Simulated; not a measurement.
Given:

TiPbO$_{3}$ (cubic perovskite, space group No. 221), a = 3.920 Å, b = 3.920 Å, c = 3.920 Å, α = 90.00°, β = 90.00°, γ = 90.00°.

This is the PBEsol-relaxed structure.

Task: All from DFT-PBEsol with PAW potentials, unless another level is named. Give the electron effective mass, band 2 of 3 at the edge.

Result: 0.44 along [100], 0.80 along [110], 0.63 along [111] (mₑ).

Task: What about the hole effective mass with spin–orbit coupling?

Result: 0.21, 0.73, 0.73 mₑ (principal values).

Task: Predict the formation energy from the elements (no fitted shifts).

Result: -2.32 eV/atom.

Task: And the gap with spin–orbit coupling?

Result: 1.54 eV.

Space group Pm-3m (cubic perovskite). This is a known high-temperature phase of the composition, computed here at zero pressure and temperature. The PBEsol relaxation kept the symmetry of its start. At this level the phase is dynamically unstable (imaginary phonons). The run is not spin-polarised. The references are the lowest solids computed at this level, not always the standard phases (solids in place of the gases). Spin–orbit coupling is left out wherever it is not named.

Potentials: the earlier of the program's two PAW sets. The files were generated under PBE; for other functionals the program regenerates the frozen cores, and for LDA and PBEsol the local potential too.
